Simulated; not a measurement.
Simulated powder pattern, neutron, λ = 1.5401 Å (kinematic, ideal powder, no thermal factors, coherent scattering alone; the 30 strongest lines at most, above 1 %, up to 2θ = 90°):

```
2θ (°)  I/Imax (%)
------  ----------
23.43          9.6
27.12           97
38.73          100
45.76          8.4
47.92           46
55.93           27
61.46          5.2
63.24           89
70.10           77
75.06          5.3
83.08           32
87.83          6.7
89.40           74
```

The pattern belongs to a structure relaxed with PBE in a plane-wave PAW code.

Task: Pick the material that matches.
(A) GaN, rock salt
(B) VN, rock salt
(C) TePb, rock salt
(D) PbSe, rock salt

Result: C, TePb, rock salt

Task: Give the lattice parameters.

Result: a = 6.569 Å.

Space group Fm-3m (rock salt). The cell was relaxed with PBE under the symmetry of its start. Spin–orbit coupling is left out wherever it is not named.

Potentials: the later of the program's two PAW sets.
